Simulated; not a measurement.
GaN:
```cif
data_GaN
_chemical_formula_sum 'Ga1 N1'
_space_group_name_H-M_alt 'P 1'
_space_group_IT_number 1
_cell_length_a 3.18074
_cell_length_b 3.18074
_cell_length_c 3.18074
_cell_angle_alpha 60.000
_cell_angle_beta 60.000
_cell_angle_gamma 60.000
loop_
_space_group_symop_operation_xyz
  'x, y, z'
loop_
_atom_site_label
_atom_site_type_symbol
_atom_site_fract_x
_atom_site_fract_y
_atom_site_fract_z
_atom_site_occupancy
Ga1 Ga 0.00000 0.00000 0.00000 1
N1 N 0.25000 0.25000 0.25000 1
```

This is the PBEsol-relaxed structure.

Question: All from PBEsol in a plane-wave PAW code, unless another level is named. Predict the electronic dielectric constant ε∞ (DFPT).

Answer: 6.01.

Question: Predict the Born charges (a third of the trace).

Answer: Ga +2.66, N -2.66 e.

Question: Predict the largest static χ(2) component.

Answer: 9.6 pm/V.

Space group F-43m (zinc blende). The PBEsol relaxation kept the symmetry of its start. Scalar-relativistic: spin–orbit coupling is off unless named, which matters more the heavier the elements.

Potentials: the later of the program's two PAW sets.
